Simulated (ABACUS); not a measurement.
Worked example: self-consistent single point of CdTe (F-43m, 2 atoms in the cell; from Materials Project mp-406, changed as shown) in ABACUS.

Level of theory: LDA (PW92), PseudoDojo 0.4 standard norm-conserving LDA (tails mended) pseudopotentials (plane waves; ABACUS 3.10.1).

The change in words: volume scaled by 1.01. Reference geometry (F-43m):
```
CdTe
1.0
    0.00000     3.28212     3.28212
    3.28212     0.00000     3.28212
    3.28212     3.28212     0.00000
Cd Te
1 1
Direct
  0.00000   0.00000   0.00000
  0.25000   0.25000   0.25000
```

Reference input (self-consistent single point, DFT, LDA (PW92), plane waves, PseudoDojo 0.4 standard norm-conserving LDA (tails mended) pseudopotentials): KPT = Gamma 8 8 8 0 0 0; basis_type = pw; dft_functional = PWLDA; ecutwfc = 102 Ry; smearing_method = gaussian; smearing_sigma = 0.000734986 Ry; potentials = PseudoDojo 0.4 standard norm-conserving LDA (tails mended); symmetry = 1; symmetry_prec = 1e-05; ks_solver = dav_subspace; scf_nmax = 100; scf_thr = 1.0e-09 Ry. This run's input differs from it in these lines:

```diff
@@ -25,8 +25,8 @@
 LATTICE_CONSTANT
-8.771375
+8.800513
 
 LATTICE_VECTORS
-   0.0000000000    0.7071067489    0.7071067489
-   0.7071067489    0.0000000000    0.7071067489
-   0.7071067489    0.7071067489    0.0000000000
+   0.0000000000    0.7071067497    0.7071067497
+   0.7071067497    0.0000000000    0.7071067497
+   0.7071067497    0.7071067497    0.0000000000
```

Output, abridged:

```
 SELF-CONSISTENT
 -------------------------------------------
                                 init_chg = atomic

 PW ALGORITHM --------------- ION=   1  ELEC=   1--------------------------------

 Notice: Threshold on eigenvalues was too large.

 Density error is 0.0514475328707
                          Error Threshold = 0.00014274433568
 E_KohnSham     -559.7244230121      -7615.4414627271
 E_Fermi        0.5109768271         6.9521963945

 PW ALGORITHM --------------- ION=   1  ELEC=   2--------------------------------

 Density error is 0.0172877798388
                          Error Threshold = 0.00014290981353
   [... lines left out ...]

 Density error is 1.90292409691e-08
                          Error Threshold = 1.00829485095e-09
 E_KohnSham     -559.7418999808      -7615.6792490850
 E_Fermi        0.4995017383         6.7960698022

 PW ALGORITHM --------------- ION=   1  ELEC=   7--------------------------------

 Density error is 6.11212702074e-10
                          Error Threshold = 5.28590026919e-11
 E_KohnSham     -559.7418999831      -7615.6792491162
 E_KS(sigma->0) -559.7418999831      -7615.6792491162
 E_entropy(-TS) -0.0000000000        -0.0000000000
 E_Fermi        0.4995128893         6.7962215196
 charge density convergence is achieved
 final etot is -7615.6792491 eV
 EFERMI = 6.7962215196 eV

 STATE ENERGY(eV) AND OCCUPATIONS    NSPIN == 1
   [... 25 lines left out ...]

 TOTAL-FORCE (eV/Angstrom)
                       Cd1         0.0000000000         0.0000000000         0.0000000000
                       Te1         0.0000000000         0.0000000000         0.0000000000

 TOTAL-STRESS (KBAR)
       -31.4321137975         0.0000000000         0.0000000000
         0.0000000000       -31.4321137975        -0.0000000000
         0.0000000000        -0.0000000000       -31.4321137975
 TOTAL-PRESSURE: -31.432114 KBAR

 --------------------------------------------
 !FINAL_ETOT_IS -7615.6792491161550060 eV
 --------------------------------------------
```

The run converged in 7 iterations. Against the reference run the free energy goes up by 6.5 meV/atom, the pressure goes from -2.83 to -3.14 GPa and the gap on the mesh goes from 0.396 to 0.367 eV.

Spin-orbit coupling is left out, which matters for bands and gaps with elements this heavy. The structure comes from a collection of computed structures, made at another level of theory; the collection holds predicted forms beside known ones.

Cost on one core: roughly 3 core-minutes.

“Tails mended”: in these copies of the files the far tail of each local potential was reset to the Coulomb form.
